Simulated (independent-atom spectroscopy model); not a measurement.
**Angle-resolved photoemission from 17 nm WSe₂ on Si**

Calculated: angle-resolved photoelectron peak ratio of a uniform film on a substrate, with effective attenuation lengths from TPP-2M inelastic mean free paths (nominal band gaps) corrected for elastic scattering by the single-scattering albedo, Dirac-Hartree-Slater cross sections, magic-angle geometry in the dipole approximation. Angles are from the surface normal. Film WSe₂ (8.75 g/cm³) on Si (2.33 g/cm³), photon energy 9251.7 eV, peaks W 3p3/2 (film) and Si 1s (substrate).

Attenuation lengths: 7.92 nm for the film peak in the film, 8.37 nm for the substrate peak in the film and 12.1 nm in the substrate.

The ratio is R = R∞·[1 − exp(−d/(L_f cos θ))]/exp(−d/(L_s cos θ)), with L_f and L_s the first two lengths and R∞ = 0.9791 the ratio of the bulk signals, which holds the third.

| emission angle (°) | film/substrate ratio |
| --- | --- |
| 0 | 6.59 |
| 10 | 6.83 |
| 20 | 7.64 |
| 30 | 9.36 |
| 40 | 13.0 |
| 45 | 16.5 |
| 50 | 22.3 |
| 55 | 33.0 |
